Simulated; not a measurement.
A starting guess for As:

```
CELL_PARAMETERS angstrom
      3.89524     0.00000     0.00000
     -1.94762     3.37338     0.00000
      0.00000     0.00000     6.49672
ATOMIC_POSITIONS crystal
  As 0.33333 0.66667 0.05995
  As 0.66667 0.33333 0.55995
  As 0.66667 0.33333 0.94005
  As 0.33333 0.66667 0.44005
```

What pressure and largest force component does r²SCAN in a plane-wave PAW code find here?

22.6 GPa and 0.56 eV/Å.

Cell and atoms are relaxed under the start's symmetry. What changes?

The volume grows by 22.5 % and the energy changes by -503 meV/atom; space group P6_3/mmc. Structure at the end of this first relaxation, on a coarse k-mesh:
```
CELL_PARAMETERS angstrom
      4.58113     0.00000     0.00000
     -2.29056     3.96737     0.00000
      0.00000     0.00000     5.75169
ATOMIC_POSITIONS crystal
  As 0.33333 0.66667 0.03666
  As 0.66667 0.33333 0.53666
  As 0.66667 0.33333 0.96334
  As 0.33333 0.66667 0.46334
```

A made-up cell: these elements were put on the sites of a structure type; neither database checked (COD, Materials Project) lists it. It is not the phase usual at ambient conditions (space group No. 166). The cell was relaxed with r²SCAN under the symmetry of its start; its stability against distortions is not shown here.

Potentials: the earlier of the program's two PAW sets. The files were generated under PBE; for other functionals the program regenerates the frozen cores, and for LDA and PBEsol the local potential too.
